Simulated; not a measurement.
LaAg2 (space group Imma)

```yaml
crystal:
  lattice:
    - [4.66432, -3.53702, 0.00000]
    - [4.66432, 3.53702, 0.00000]
    - [-2.39411, 0.00000, 4.07572]
  atoms:
    - { symbol: La, position: [0.28741, 0.28741, 0.53750] }
    - { symbol: La, position: [0.71259, 0.71259, 0.46250] }
    - { symbol: Ag, position: [0.71036, 0.12017, 0.16528] }
    - { symbol: Ag, position: [0.28964, 0.87983, 0.83472] }
    - { symbol: Ag, position: [0.87983, 0.28964, 0.83472] }
    - { symbol: Ag, position: [0.12017, 0.71036, 0.16528] }
```

The slice is a (001) plane (indices of the conventional cell) through the point (0.710, 0.120, 0.165) (fractional), spanned by u = [001] and v = [1 -1 0] in vectors of this cell: u (4.73 Å) and v (7.07 Å, at 90° to u). It covers one period; positions are fractions (u, v).

Level of theory: LDA (plane waves to 420 eV, PAW, scalar-relativistic). k mesh 9×9×12. Near the nuclei the fields are pseudised (PAW); where an atom keeps semicore shells as valence, they peak there. LaAg2 is run without spin polarisation. LaAg2 was relaxed with its symmetry unable to fall. The relaxation of LaAg2 began in C2/m and ended in this group. This structure of LaAg2 comes from the Materials Project and wasn't matched to a measured cell, so whether it has been observed is unchecked.

What is the ELF at the midpoint of the shortest Ag–Ag line in this plane (2.90 Å)?

0.2.

What is the valence density on the shortest Ag–Ag line in this plane (2.90 Å), at its midpoint?

0.22 e/Å³.

Predict the map of the electrostatic potential energy of an electron, from the cell's mean on the slice.


| v \ u | 0.00 | 0.11 | 0.21 | 0.32 | 0.42 | 0.53 | 0.63 | 0.74 | 0.84 | 0.95 |
|---|---|---|---|---|---|---|---|---|---|---|
| 0.86 | <1.0 | 3.4 | 7.3 | 7.0 | 4.9 | 4.2 | 6.0 | 7.6 | 6.0 | <1.0 |
| 0.71 | 9.7 | 9.1 | 6.8 | 1.3 | <1.0 | <1.0 | <1.0 | 4.6 | 8.2 | 9.5 |
| 0.57 | 4.1 | 6.0 | 7.6 | 6.4 | 3.5 | 2.6 | 4.9 | 7.3 | 7.1 | 4.7 |
| 0.43 | x | x | <1.0 | 7.9 | 7.5 | 7.1 | 8.0 | 6.0 | x | x |
| 0.29 | x | <1.0 | 6.9 | 8.2 | 7.2 | 6.7 | 7.8 | 8.1 | 4.1 | x |
| 0.14 | <1.0 | 3.3 | 7.7 | 8.3 | 7.0 | 6.6 | 7.7 | 8.4 | 6.1 | <1.0 |
| 0.00 | x | x | x | 7.9 | 7.5 | 7.0 | 8.0 | 5.9 | x | x |

Values: electrostatic potential energy of an electron, from the cell's mean, in eV. Points within 1 Å of a nucleus are blanked (x), as the pseudised field means little there. Values under 1 eV are set to 1. The zero, the cell's mean, hangs on the PAW cores.
